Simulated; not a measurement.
# Ti with Zr: from mixing energies to a miscibility estimate

All numbers below come from DFT r2SCAN, scalar-relativistic, plane waves, PAW. Run with 500 eV cutoff, 10×10×10 k-mesh, Gaussian smearing of 0.10 eV, no spin polarisation.

Reference structure (relaxed):

```yaml
crystal:
  lattice:
    - [0.00000, -3.25179, 3.25179]
    - [3.25179, -3.25179, 0.00000]
    - [3.25179, 0.00000, 3.25179]
  atoms:
    - { symbol: Ti, position: [0.00000, 0.00000, 0.00000] }
    - { symbol: Ti, position: [0.25000, 0.25000, 0.25000] }
    - { symbol: Ti, position: [0.50000, 0.50000, 0.50000] }
    - { symbol: Ti, position: [0.75000, 0.75000, 0.75000] }
```

Zr takes some of the 4 Ti sites (atoms counted from 1 above); cell and atoms relax within the symmetry of each ordered start. Mixing energies are taken at zero smearing, per mixed site, over the two end members in this structure (Im-3m (229); 17.19 and 22.98 Å³/atom), which needn't be the usual structure of either. At x = 0.250, 0.500, 0.750 symmetry holds every atom in place, so bonds can't adjust to the two sizes, and ΔH, Ω and T_c can come out far too high.

The lowest cell of each fraction:

```json
{"x(Zr)": "0.250", "sites with Zr": "3", "ΔH (meV/site)": "32.4"}
{"x(Zr)": "0.500", "sites with Zr": "1 3", "ΔH (meV/site)": "22.3"}
{"x(Zr)": "0.750", "sites with Zr": "1 2 4", "ΔH (meV/site)": "33.5"}
```

Read these as a regular solution, ΔH = Ω x(1 − x). What Ω does each fraction give, and does one Ω describe them?

```csv
x(Zr),x(1 − x),Ω (meV),ideal entropy (k_B/site)
0.250,0.1875,173,0.562
0.500,0.2500,89,0.693
0.750,0.1875,178,0.562
```

A least-squares fit gives Ω = 135 meV. The values spread by 89 meV, so the parabola is a rough summary: ordered cells differ in their arrangement as well as their fraction, and the curve can be lopsided.

What does that say about mixing at finite temperature?

Ω > 0 means a miscibility gap at low temperature. With ideal entropy the free energy Ωx(1 − x) + k_BT[x ln x + (1 − x) ln(1 − x)] loses its double well at T_c = Ω/2k_B = 780 K. At 1000 K the spinodal, x(1 − x) = k_BT/2Ω, has no solution, so the solution is stable at all fractions. The end members differ by 10.2 % in mean lattice spacing, so strain energy is a likely large part of Ω. The estimate takes small ordered cells for a random alloy and leaves out vibrations, short-range order, melting and other structures, so it gives a scale, not a phase diagram.

Cost: 6 runs of about 9 core-minutes in all, on Intel Xeon Processor @ 2.50GHz (Skylake/Cascade Lake) (shared hosts).